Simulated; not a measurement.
Data:

SrHfO₃:
```cif
data_Hf2O6Sr2
_chemical_formula_sum 'Sr2 Hf2 O6'
_space_group_name_H-M_alt 'P 1'
_space_group_IT_number 1
_cell_length_a 5.78185
_cell_length_b 5.78185
_cell_length_c 5.78185
_cell_angle_alpha 120.772
_cell_angle_beta 120.772
_cell_angle_gamma 88.669
loop_
_space_group_symop_operation_xyz
  'x, y, z'
loop_
_atom_site_label
_atom_site_type_symbol
_atom_site_fract_x
_atom_site_fract_y
_atom_site_fract_z
_atom_site_occupancy
Sr1 Sr 0.25000 0.75000 0.50000 1
Sr2 Sr 0.75000 0.25000 0.50000 1
Hf1 Hf 0.50000 0.50000 0.00000 1
Hf2 Hf 0.00000 0.00000 0.00000 1
O1 O 0.69257 0.19257 0.88514 1
O2 O 0.30743 0.80743 0.11486 1
O3 O 0.19257 0.30743 0.50000 1
O4 O 0.80743 0.69257 0.50000 1
O5 O 0.75000 0.75000 0.00000 1
O6 O 0.25000 0.25000 0.00000 1
```

This is the PBEsol-relaxed structure.

### Question
All from plane-wave PAW PBEsol, unless another level is named. Predict the Born charges (a third of the trace).

### Answer
Sr +2.53, Hf +5.70, O -2.75 to -2.73 e.

### Question
Give the electronic dielectric constant ε∞ (DFPT).

### Answer
4.44 (xx = yy), 4.58 (zz).

Space group I4/mcm. The first step of the workflow began from a Materials Project structure, measured or hypothetical; the Crystallography Open Database copy checked does not list it. COD files the formula under space group No. 62, 63, 221. Its standing as an ambient phase is unchecked. Symmetry was held in the PBEsol relaxation; whether a distortion lowers the energy is not shown. No spin polarisation was allowed. Spin–orbit coupling is left out wherever it is not named.

Potentials: the later of the program's two PAW sets.
